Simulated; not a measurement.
SiC:
```
SiC
1.0
    0.00000     2.01666     2.01666
    2.01666     0.00000     2.01666
    2.01666     2.01666     0.00000
C Si
1 1
Direct
  0.00000   0.00000   0.00000
  0.50000   0.50000   0.50000
```

Relaxed with PBEsol.

Decompose the optical modes at the zone centre into irreducible representations, and say which are infrared and Raman allowed.

Point group m-3m: Γ_opt = T1u. Infrared: T1u. Raman: none.

Assign frequencies (DFPT, PBEsol (plane waves, PAW)).

T1u 420 cm⁻¹.

Space group Fm-3m (rock salt). This is a known high-pressure phase of the composition, computed here at zero pressure and temperature. Symmetry was held in the PBEsol relaxation; whether a distortion lowers the energy is not shown. Its formation energy is positive at this level, so the cell may be metastable or incomplete. As this level gives no gap, phonon frequencies hold no LO–TO term and depend on the k-mesh and smearing (Fermi–Dirac, 0.1 eV here).

Potentials: the later of the program's two PAW sets.
